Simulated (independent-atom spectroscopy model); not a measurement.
**Electron backscattering and penetration of HoInCo₂**

Material: HoInCo₂, density 9.25 g/cm³ (from a DFT-relaxed cell). Monte Carlo simulation with 6000 electron tracks, free-atom Dirac elastic cross sections and the Joy-Luo stopping power; no straggling, secondaries or channelling.

Beam tilt 0° from the normal.

| beam (keV) | backscatter coefficient | mean exit energy / beam energy | depth holding 99 % of tracks (nm) | median deposition depth (nm) | radius holding 90 % of exits (nm) |
| --- | --- | --- | --- | --- | --- |
| 5 | 0.38 | 0.72 | 120 | 35 | 59 |
| 7 | 0.40 | 0.73 | 200 | 59 | 98 |
| 30 | 0.40 | 0.74 | 2000 | 590 | 1100 |

Run: 1.3 s of CPU time on 1 thread of Intel(R) Xeon(R) Processor @ 2.60GHz (shared host), peak memory 0.87 GiB.
